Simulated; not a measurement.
**MgAu₄Se₄Cl₄O₁₂: field gradients at two levels of theory**

Cell: a Materials Project structure (computed, not necessarily an observed phase).

```
Mg Se Au Cl O
1.0
     4.85217    0.00000    0.00000
     0.51828   10.07073    0.00000
     0.00684    1.08150   11.09284
Mg Se Au Cl O
1 4 4 4 12
Direct
  0.21270 0.86944 0.12756
  0.72918 0.83273 0.32565
  0.09420 0.72577 0.88166
  0.80009 0.29792 0.07521
  0.36581 0.15572 0.72756
  0.00243 0.57776 0.17072
  0.91151 0.01219 0.96746
  0.99211 0.41581 0.80805
  0.07721 0.99214 0.51475
  0.31115 0.49934 0.67338
  0.74536 0.47562 0.32097
  0.30016 0.17535 0.43317
  0.85846 0.80391 0.59423
  0.56330 0.89975 0.19895
  0.69445 0.34864 0.92867
  0.01919 0.74901 0.25450
  0.03352 0.16447 0.06257
  0.07195 0.40668 0.09388
  0.82075 0.83774 0.89873
  0.21961 0.69521 0.03888
  0.02691 0.23401 0.74847
  0.92942 0.96765 0.34426
  0.88436 0.59482 0.87264
  0.44901 0.08461 0.86477
  0.22049 0.00871 0.68044
```

Atoms are numbered from 1 in the order listed; like atoms form one site, named after its first atom.

First run. The numbers come from a DFT calculation (PBE, plane waves and PAW, scalar-relativistic, 420 eV cutoff, Γ-centred 7×4×3 k-points, Fermi–Dirac smearing 0.05 eV).

```tsv
site	atom	V_zz (10²¹ V/m²)	η
Mg	1	-2.11	0.84
Se2	2	-29.8	0.40
Se3	3	-30.5	0.39
Se4	4	-31.5	0.23
Se5	5	-31.4	0.18
Au6	6	-9.81	0.31
Au7	7	20.7	0.61
Au8	8	-9.75	0.67
Au9	9	11.71	0.49
Cl11	11	32.9	0.01
Cl12	12	30.5	0.02
O19	19	13.56	0.89
O24	24	13.15	0.08
O25	25	15.29	0.96
```

Second run. The same atoms and settings, except that the functional is r2SCAN and the cutoff is 500 eV.

**Question.** What does the second run give?

**Answer.** 

```tsv
site	atom	V_zz	η	change of V_zz
Mg	1	-2.12	0.85	-0.01
Se2	2	-32.1	0.40	-2.33
Se3	3	-32.8	0.41	-2.30
Se4	4	-33.5	0.22	-2.01
Se5	5	-33.8	0.19	-2.41
Au6	6	-5.89	0.45	+3.92
Au7	7	-24.5	0.95	–
Au8	8	5.28	0.88	–
Au9	9	8.62	0.30	-3.09
Cl11	11	32.5	0.02	-0.42
Cl12	12	29.9	0.02	-0.66
O19	19	14.25	0.85	+0.69
O24	24	14.00	0.08	+0.85
O25	25	15.80	0.98	+0.51
```

The largest change of V_zz along a kept axis is on Au6, from -9.81 to -5.89. The whole tensor moves most on Au7, by 7.83 along its most changed direction. In per cent, |V_zz| changes by 0 on Mg, +6 to +8 on Se, -40 to -26 on Au, -2 to -1 on Cl, +3 to +6 on O (all sites that start above 0.5, bar those whose gradient vanishes or changes sign or whose main axis turns by over 40°). On Au9 V_xx and V_yy change places (or their axes turn by over 50°), so the two values of η hide a larger change. On Au7, Au8 the largest principal value lies along another axis in the second run, so the two V_zz can't be compared directly. The table leaves out 11 of the 25 sites, with |V_zz| up to 31.01; their tensors move by 0.98 at most along any direction. The statements above cover all sites.

Spin–orbit coupling is left out, which by the program's warning shifts gradients at and beside heavy atoms such as Au by some per cent, and by up to a factor of two.
For the first run: The largest force is 0.3 eV/Å, so the atoms aren't at the calculated equilibrium and relaxing them would move these values.
For the second run: The largest force is 1.2 eV/Å, so the atoms aren't at the calculated equilibrium and relaxing them would move these values. With these PAW files V_zz is typically within 2 to 3 % of all-electron values, but misses above 10 % occur on Au.

Run times: of two timed runs behind this (inputs of 25 atoms), the shorter needed 6.4 min of wall time and the longer 10 min, on 2 threads of Arm Neoverse V2. Launch command: `dft run input.yaml --threads 2 --pin off --max-ram 5120MiB --backend cpu --events-out ev --progress --plain --runs-dir out`. The hosts were shared, so the times are rough. The program was a development build.
